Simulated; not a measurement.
An unnamed-code run. Input:

Unnamed-code input:
```yaml
crystal:
  lattice:
    - [0.0, 2.5206224264, 2.5206224264]
    - [2.5206224264, 0.0, 2.5206224264]
    - [2.5206224264, 2.5206224264, 0.0]
  atoms:
    - { symbol: Pb, position: [0.0, 0.0, 0.0] }
kpoints:
  mp_grid: { grid: [14, 14, 14] }
  band_path:
    path:
      - [[0.0, 0.0, 0.0], [0.5, 0.0, 0.5], [0.625, 0.25, 0.625]]  # Γ-X-U
      - [[0.375, 0.375, 0.75], [0.0, 0.0, 0.0], [0.5, 0.5, 0.5], [0.5, 0.25, 0.75], [0.5, 0.0, 0.5]]  # K-Γ-L-W-X
    npoints: 18
basis: { xc_grid: 2 }
hamiltonian:
  xc: pbe
  pseudopotentials: { paw: { folder: ./paw }, kind: paw }
scf:
  n_extra_bands: 8
  convergence: { dr2_threshold: 0.0000000001 }
  occupations: { method: gaussian, width: 0.1 }
checkpoint: { write: metal.run }
output:
  forces: true
  stress: true
  eigenvalues: true
  cutoff_correction: 700 eV
  dos:
    e_range: [-15.0, 12.0]
    de: 0.05
    nscf_kmesh: { grid: [21, 21, 21] }
    projected: { site_lists: { cell: [Pb] } }
```

Output (shortened):

```
Pseudopotentials: kind: paw
Pseudopotential: Pb, paw, valence charge 14
Functional definition: PBE
Crystal: 1 atoms, lattice volume = 32.030 Å³
Basis set: ecut = 420 eV, 609 PW (Γ), exchange–correlation on 48×48×48 points (8 copies of the dense FFT grid, shifted against one another)
Bands: 15, of which v1, the nominal top of the filled ones, is band 7 counted from 1 (6 counted from 0)
Symmetry: 48 space group operations
Space group: Fm-3m (ITA 225), of the structure as read, at distance tolerance 3.2e-5 Å
k-points: 104 of 2744
Initial density: superposition of atomic densities (chi_scale 0.1, normalization cell)
Initial wavefunctions: pseudopotential atomic-orbital guess
Eigensolver: davidson
Functional: x = pbe(κ = 0.804, μ = 0.2195149727645171), c = pbe(β = 0.06672455060314922)
SCF iter   1: F=—  HF=-11908.846335 eV  |F-HF|=—  |Δ(HF+E_count)|=         —  Δρ=7.12e-3  dr2=2.69e-2  ethr=3.10e-3  ⟨swp⟩=6.2  Hψ=10162  notcnv=0  defer=52
all-band conjugate gradients solve this SCF's bands
preconditioner: auto → none
SCF iter   2: F=—  HF=-11908.839349 eV  |F-HF|=—  |Δ(HF+E_count)|=   6.99e-3  Δρ=4.65e-3  dr2=1.12e-2  ethr=1.92e-4  ⟨swp⟩=1.1  Hψ=2401  notcnv=0  defer=140
SCF iter   3: F=—  HF=-11908.836349 eV  |F-HF|=—  |Δ(HF+E_count)|=   3.00e-3  Δρ=5.08e-4  dr2=5.25e-5  ethr=7.99e-5  ⟨swp⟩=2.8  Hψ=2164  notcnv=0  defer=140
SCF iter   4: F=—  HF=-11908.836350 eV  |F-HF|=—  |Δ(HF+E_count)|=   8.07e-7  Δρ=1.00e-4  dr2=4.92e-6  ethr=3.75e-7  ⟨swp⟩=2.0  Hψ=2280  notcnv=0  defer=205
SCF iter   5: F=—  HF=-11908.836351 eV  |F-HF|=—  |Δ(HF+E_count)|=   1.75e-6  Δρ=1.89e-5  dr2=6.66e-8  ethr=3.52e-8  ⟨swp⟩=2.6  Hψ=2050  notcnv=0  defer=205
SCF iter   6: F=—  HF=-11908.836350 eV  |F-HF|=—  |Δ(HF+E_count)|=   1.82e-6  Δρ=2.60e-6  dr2=3.38e-9  ethr=4.76e-10  ⟨swp⟩=1.8  Hψ=1420  notcnv=0  defer=205
SCF iter   7: F=-11908.836350 eV  HF=-11908.836350 eV  |F-HF|=5.46e-12  |Δ(HF+E_count)|=   2.23e-9  Δρ=1.75e-7  dr2=7.80e-12  ethr=1.00e-12  ⟨swp⟩=9.3  Hψ=9339  notcnv=0
SCF 1 converged in 7 iterations: F = -11908.836350 eV  dr2 = 7.80e-12
NSCF: frozen V_eff on 110 k-points
NSCF: frozen V_eff on 286 k-points
SCF converged after 7 iterations
Free energy (F): -11908.836350 eV
Harris-Foulkes:  -11908.836350 eV  (|F-HF|=5.46e-12)
Internal energy: -11908.834069 eV  (E = F + TS)
E sigma→0 (E₀):  -11908.835209 eV
Entropy (-TS):   -0.002281 eV (-2.281 meV/atom)
Estimated correction to a cutoff of 700 eV: -0.001071 eV
Fermi energy:    10.368434 eV
--- Per-component energies (eV) ---
  E_band       = -44.548771
  E_kinetic    = 292.618021
  E_local      = -1013.887265  (includes V_loc(G=0)·N_el)
  E_nonlocal   = 305.091100
  E_hartree    = 389.340095
  E_xc         = -205.632623
  E_vxc        = -137.739409  (∫ρ·V_xc dr)
  E_paw        = -10392.950611  (= ΣΔE_a)
  E_vpaw       = -269.311313  (= ΣTr[D̂ρ^β])
  E_aug_tail   = -0.000007  (compensation charges beyond the density's cutoff)
  E_ewald      = -1283.412779
  E_smearing   = -0.002281  (= −TS)
  E_closure    = 0.000000  (closes the sum)
  Σ components = -11908.836350   (vs F -11908.836350, Δ=0.00e0)
  [band-id]    e_kinetic+e_local+e_nonlocal+2·e_hartree+e_vxc+e_vpaw+e_augmentation_tail = -44.548682   (vs E_band -44.548771, Δ=8.88e-5)
--- Forces (eV/Å), atoms counted from 1 ---
  atom   1  Pb     0.00000000     0.00000000     0.00000000
  max |Σ_I F_I| component: 0.0 eV/Å
--- Stress (GPa, compression-positive) ---
        0.000807       0.000000       0.000000
        0.000000       0.000807       0.000000
        0.000000       0.000000       0.000807
  P = ⅓ Tr σ = 0.0008 GPa (0.008 kbar)
  The stress holds the Pulay correction. Without it, at fixed plane waves, as pw.x and ABINIT print it: P = -0.0289 GPa
  The stress includes an estimate of the error left by incomplete SCF convergence (largest component -0.0001 GPa).
--- Band table (eV; the first three rows and the last of 104) ---
  k-point 0: bands = ["-6.6753", "-6.6753", "-6.6753", "-6.5571", "-6.5571", "-1.0343", "17.3584", "17.3584", "17.3584", "20.0761", "20.9993", "22.4493", "22.4493", "22.4493", "24.7297"]
  k-point 1: bands = ["-6.6753", "-6.6690", "-6.6690", "-6.5575", "-6.5575", "-0.9416", "16.2212", "17.2422", "17.2422", "19.7991", "21.5819", "22.6567", "22.6567", "23.5850", "24.1808"]
  k-point 2: bands = ["-6.6757", "-6.6547", "-6.6547", "-6.5551", "-6.5551", "-0.6637", "14.1615", "16.9468", "16.9468", "19.4388", "22.5423", "23.1130", "23.1130", "23.1174", "23.7258"]
  k-point 103: bands = ["-6.6659", "-6.6653", "-6.5768", "-6.5112", "-6.4128", "3.6560", "8.6413", "9.6004", "10.7272", "20.2064", "21.1467", "23.3177", "23.4069", "30.0963", "30.6772"]
  band table: 15 of 15 bands, residual norms ≤ 1.0e-3 eV
```

Cost: about 11 core-seconds (a rough figure) on shared cores.

Symmetry was held in the PBE relaxation. Scalar-relativistic: spin–orbit coupling is off unless named, which matters more the heavier the elements.

Potentials: the earlier of the program's two PAW sets.

The unnamed code is a plane-wave DFT program.
